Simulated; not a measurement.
Relaxed-ion elastic tensor of BaF$_{2}$ in space group P6_3/mmc (No. 194; Ba on 2c, F on 2a, F on 2d) in GPa (Voigt order), PBEsol (plane waves, PAW); density 5.91 g/cm³, 16.43 Å³ per atom.

|  | 1 | 2 | 3 | 4 | 5 | 6 |
|---|---|---|---|---|---|---|
| 1 | 102 | 120 | 36.2 | 0.0 | 0.0 | 0.0 |
| 2 | 120 | 102 | 36.2 | 0.0 | 0.0 | 0.0 |
| 3 | 36.2 | 36.2 | 60.8 | 0.0 | 0.0 | 0.0 |
| 4 | 0.0 | 0.0 | 0.0 | 24.5 | 0.0 | 0.0 |
| 5 | 0.0 | 0.0 | 0.0 | 0.0 | 24.5 | 0.0 |
| 6 | 0.0 | 0.0 | 0.0 | 0.0 | 0.0 | -9.1 |

Q: Is the crystal mechanically stable?

A: No: the smallest eigenvalue of C is -18.2 GPa.

The workflow started from a Materials Project entry (that database holds measured and hypothetical structures alike); the Crystallography Open Database copy checked does not list it. It is not the phase usual at ambient conditions (space group No. 225). The cell was relaxed with PBEsol under the symmetry of its start. At this level the phase is dynamically unstable (imaginary phonons). Spin–orbit coupling is left out wherever it is not named.

Potentials: the later of the program's two PAW sets.
